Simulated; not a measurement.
Ca3PN (anti-perovskite, Pm-3m) at seven volumes, DFT-r²SCAN with PAW potentials, scaled uniformly. One row is withheld.

| V (Å³/atom) | P (GPa) | gap on the k-mesh (eV) |
|---|---|---|
| 18.887 | 7.83 | 0.95 |
| 19.510 | ? | ? |
| 20.133 | 2.22 | 1.09 |
| 20.755 | -0.01 | 1.14 |
| 21.378 | -1.91 | 1.19 |
| 22.000 | -3.55 | 1.23 |
| 22.623 | -4.96 | 1.27 |

Fit the shown pressures and predict the withheld one.

P = (3/2)B₀(x^(7/2) − x^(5/2))[1 + (3/4)(B′ − 4)(x − 1)] with x = (V₀/V)^(2/3). Least squares on the six rows gives V₀ = 20.754 Å³/atom, B₀ = 68.5 GPa, B′ = 4.07. At V = 19.510, x = 1.0421 and P = 4.80 GPa. The run itself gave 4.81 GPa.

Do the same for the gap.

A parabola in y = ln(V/V₀) gives E_g = 1.14 + (1.7)y + (-3)y² eV; at y = -0.0618 that is 1.02 eV. The run gave 1.03 eV.

The first step of the workflow began from a Materials Project structure, measured or hypothetical; the Crystallography Open Database files this formula in space group No. 221, but the cells were not matched. Its standing as an ambient phase is unchecked. The cell was relaxed with r²SCAN under the symmetry of its start; its stability against distortions is not shown here.

Potentials: the later of the program's two PAW sets.
